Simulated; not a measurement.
**Property card for two-dimensional W2Cl2N**

W2Cl2N:
```
CELL_PARAMETERS angstrom
      2.92036     0.00000     0.00000
     -1.46018     2.52910     0.00000
      0.00000     0.00000    39.00000
ATOMIC_POSITIONS crystal
  Cl 0.33333 0.66667 0.41539
  W  0.66667 0.33333 0.46297
  N  0.00000 0.00000 0.50000
  W  0.33333 0.66667 0.53703
  Cl 0.66667 0.33333 0.58461
```
Free-standing layer in the xy plane with vacuum along z and no interaction between images.

Method: r²SCAN+D4 (plane waves, PAW). Lattice and atoms are relaxed at this level; other levels are named.

**Structure**

```json
{
 "In-plane lattice": "a = 2.920 Å",
 "distance_between_the_outermost_nuclei": "6.60 Å"
}
```

**Electronic structure**

```json
{
  "electronic_character": "metallic",
  "work_function": "3.98 eV",
  "Gap with spin–orbit coupling": "none"
}
```

**Charges**

```json
{
 "bader_charges": "Cl -0.57, W +1.36, N -1.57 e"
}
```

Space group P-3m1 (M2XT2 MXene (fcc sites)-type). The layer was typed in or built on a layer type; whether it exists free-standing was not checked. The r²SCAN+D4 relaxation kept the symmetry of its start; whether a distortion lowers the energy is not shown. The workflow began spin-polarised and lost its moments. Spin–orbit coupling is left out wherever it is not named.

Potentials: the later of the program's two PAW sets.
